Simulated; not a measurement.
Relaxed-ion elastic tensor of CaMg$_{2}$Bi$_{2}$ in space group P-3m1 (No. 164; Ca on 1a, Mg on 2d, Bi on 2d) in GPa (Voigt order), plane-wave PAW PBEsol; density 5.70 g/cm³, 29.50 Å³ per atom.

|  | 1 | 2 | 3 | 4 | 5 | 6 |
|---|---|---|---|---|---|---|
| 1 | 72.1 | 26.1 | 21.2 | -3.9 | 0.0 | 0.0 |
| 2 | 26.1 | 72.1 | 21.2 | 3.9 | 0.0 | 0.0 |
| 3 | 21.2 | 21.2 | 62.1 | 0.0 | 0.0 | 0.0 |
| 4 | -3.9 | 3.9 | 0.0 | 26.0 | 0.0 | 0.0 |
| 5 | 0.0 | 0.0 | 0.0 | 0.0 | 26.0 | -3.9 |
| 6 | 0.0 | 0.0 | 0.0 | 0.0 | -3.9 | 23.0 |

Problem. Is the crystal mechanically stable?

Solution. Yes: the smallest eigenvalue of C is 20.3 GPa.

Problem. Work out the Voigt, Reuss and Hill averages.

Solution. K_V = 38.2, K_R = 37.8, K_H = 38.0; G_V = 24.2, G_R = 23.6, G_H = 23.9 GPa.

Problem. Give Young's modulus, Poisson's ratio, Pugh's ratio and the universal anisotropy index.

Solution. E = 9KG/(3K + G) = 59.2 GPa; ν = 0.24; K/G = 1.59 (brittle by the Pugh limit of 1.75); A_U = 5G_V/G_R + K_V/K_R − 6 = 0.14.

Problem. Estimate the sound speeds and the Debye temperature.

Solution. v_l = √((K + 4G/3)/ρ) = 3500 m/s, v_t = √(G/ρ) = 2050 m/s, mean 2270 m/s; Θ = (h/k)(3n/4πV)^(1/3) v_m = 219 K.

Problem. Solve the Christoffel equation for the three sound speeds along x, y, z.

Solution. Eigenvalues of C_ijkl n_j n_l equal ρv². In km/s, slowest first: x 1.89, 2.24, 3.55; y 2.01, 2.12, 3.56; z 2.14, 2.14, 3.30.

Problem. How much does each axis shrink under pressure?

Solution. Linear compressibilities β_i = Σ_j S_ij (j = 1 to 3): x 7.9, y 7.9, z 11 per TPa.

The workflow started from a Materials Project entry (that database holds measured and hypothetical structures alike); the Crystallography Open Database files this formula in space group No. 164, but the cells were not matched. Its standing as an ambient phase is unchecked. The PBEsol relaxation kept the symmetry of its start; its stability against distortions is not shown here. Scalar-relativistic: spin–orbit coupling is off unless named, which matters more the heavier the elements.

Potentials: the later of the program's two PAW sets.
